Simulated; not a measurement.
CF$_{4}$:
```yaml
crystal:
  lattice:
    - [4.03207, 2.02951, 0.00000]
    - [-4.03207, 2.02951, 0.00000]
    - [-3.96928, 0.00000, 6.91909]
  atoms:
    - { symbol: F, position: [0.88964, 0.11417, 0.60120] }
    - { symbol: F, position: [0.11417, 0.88964, 0.89880] }
    - { symbol: F, position: [0.11036, 0.88583, 0.39880] }
    - { symbol: F, position: [0.88583, 0.11036, 0.10120] }
    - { symbol: C, position: [0.18599, 0.18599, 0.25000] }
    - { symbol: C, position: [0.81401, 0.81401, 0.75000] }
    - { symbol: F, position: [0.26826, 0.47848, 0.29574] }
    - { symbol: F, position: [0.47848, 0.26826, 0.20426] }
    - { symbol: F, position: [0.73174, 0.52152, 0.70426] }
    - { symbol: F, position: [0.52152, 0.73174, 0.79574] }
```

Cartesian axes are those of the cell as given.

**Question.** Give the high-frequency dielectric tensor and the Born effective charge tensors of the independent atoms from DFPT, LDA in a plane-wave PAW code.

**Answer.** 
ε∞:
```
1.83  0.00  0.00
0.00  1.83  0.00
0.00  0.00  1.83
```
Z* of atom 1 (F), rows: field, columns: displacement, in e:
```
-0.41   0.11  -0.16
 0.10  -0.62   0.35
-0.15   0.35  -0.85
```
Z* of atom 5 (C), rows: field, columns: displacement, in e:
```
2.52  0.00  0.02
0.00  2.50  0.00
0.02  0.00  2.52
```
Z* of atom 7 (F), rows: field, columns: displacement, in e:
```
-0.85   0.36   0.15
 0.35  -0.63  -0.11
 0.14  -0.10  -0.41
```

Born charges measure polarisation by displacement and can exceed static charges by far.

Space group C2/c. The workflow started from an entry of the Crystallography Open Database (COD). The cell was relaxed with LDA under the symmetry of its start; phonons on a q-mesh show no instability. The substance is a gas or liquid at ambient conditions. A crystal of weakly bound molecules computed without a dispersion correction: the cell and the soft elastic constants depend strongly on that.

Potentials: the later of the program's two PAW sets.
